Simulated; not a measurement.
Mo₂N (anti-anatase)

```
Mo2N
1.0
   -2.12758     2.12758     3.96235
    2.12758    -2.12758     3.96235
    2.12758     2.12758    -3.96235
Mo N
4 2
Direct
  0.98639   0.48639   0.50000
  0.23639   0.23639   0.00000
  0.76361   0.76361   0.00000
  0.51361   0.01361   0.50000
  0.25000   0.75000   0.50000
  0.50000   0.50000   0.00000
```

The slice is a (001) plane (indices of the conventional cell) through the point (0.250, 0.750, 0.500) (fractional), spanned by u = [101] and v = [011] in vectors of this cell: u (4.26 Å) and v (4.26 Å, at 90° to u). It covers one period; positions are fractions (u, v).

The numbers are results of r2SCAN (plane waves to 500 eV, PAW, scalar-relativistic), not measurements. k mesh 15×15×15. These are valence fields of a PAW run, semicore shells included where kept as valence: close to a nucleus they are smooth pseudo fields. Mo2N is run without spin polarisation. Mo2N was relaxed with its symmetry unable to fall.

Three fields on this plane, each scaled to ten steps between its own extremes (0 low, 9 high; the total valence density on a logarithmic scale, the potential cut 8 eV below its top; x marks points blanked near nuclei; v = 0 in the bottom row):

Map A
```
|xxxxx903xxxxxxxxx309xxxx|
|xxxxx801xxxxxxxxx108xxxx|
|xxxxx600xxxxxxxxx006xxxx|
|xxxx94002xxxxxxx20049xxx|
|x98643111246x64211134689|
|100001332222222223310000|
|x31001366432223466310013|
|xxxx21268765456786212xxx|
|xxxxx224787767787422xxxx|
|xxxxx423678777876324xxxx|
|xxxxx622577767775226xxxx|
|xxxxxx2246766676422xxxxx|
|xxxxx622577767775226xxxx|
|xxxxx423678777876324xxxx|
|xxxxx224787767787422xxxx|
|xxxx21268765456786212xxx|
|x31001366432223466310013|
|100001332222222223310000|
|x98643111246x64211134689|
|xxxx94002xxxxxxx20049xxx|
|xxxxx600xxxxxxxxx006xxxx|
|xxxxx801xxxxxxxxx108xxxx|
|xxxxx903xxxxxxxxx309xxxx|
|xxxxxx1xxxxxxxxxxx1xxxxx|
```

Map B
```
|xxxxx000xxxxxxxxx000xxxx|
|xxxxx000xxxxxxxxx000xxxx|
|xxxxx200xxxxxxxxx002xxxx|
|xxxx33100xxxxxxx00133xxx|
|x00234310000x00001343200|
|000013442100000124431000|
|x00001455543334555410000|
|xxxx00256776667765200xxx|
|xxxxx015788888887510xxxx|
|xxxxx004789999987400xxxx|
|xxxxx003689999986300xxxx|
|xxxxxx0368999998630xxxxx|
|xxxxx003689999986300xxxx|
|xxxxx004789999987400xxxx|
|xxxxx015788888887510xxxx|
|xxxx00256776667765200xxx|
|x00001455543334555410000|
|000013442100000124431000|
|x00234310000x00001343200|
|xxxx33100xxxxxxx00133xxx|
|xxxxx200xxxxxxxxx002xxxx|
|xxxxx000xxxxxxxxx000xxxx|
|xxxxx000xxxxxxxxx000xxxx|
|xxxxxx0xxxxxxxxxxx0xxxxx|
```

Map C
```
|xxxxx879xxxxxxxxx978xxxx|
|xxxxx768xxxxxxxxx867xxxx|
|xxxxx546xxxxxxxxx645xxxx|
|xxxx54347xxxxxxx74345xxx|
|x87542234689x98643224578|
|776432222355655322223467|
|x98643222223332222234689|
|xxxx74221111111112247xxx|
|xxxxx632111000111236xxxx|
|xxxxx852110000011258xxxx|
|xxxxx953100000001359xxxx|
|xxxxxx6310000000136xxxxx|
|xxxxx953100000001359xxxx|
|xxxxx852110000011258xxxx|
|xxxxx632111000111236xxxx|
|xxxx74221111111112247xxx|
|x98643222223332222234689|
|776432222355655322223467|
|x87542234689x98643224578|
|xxxx54347xxxxxxx74345xxx|
|xxxxx546xxxxxxxxx645xxxx|
|xxxxx768xxxxxxxxx867xxxx|
|xxxxx879xxxxxxxxx978xxxx|
|xxxxxx7xxxxxxxxxxx7xxxxx|
```

Q: Assign the maps to these fields: electron localisation function (ELF); valence electron density; electrostatic potential energy of an electron, from the cell's mean.

A: A is the electron localisation function (ELF); B is the electrostatic potential energy of an electron, from the cell's mean; C is the valence electron density.
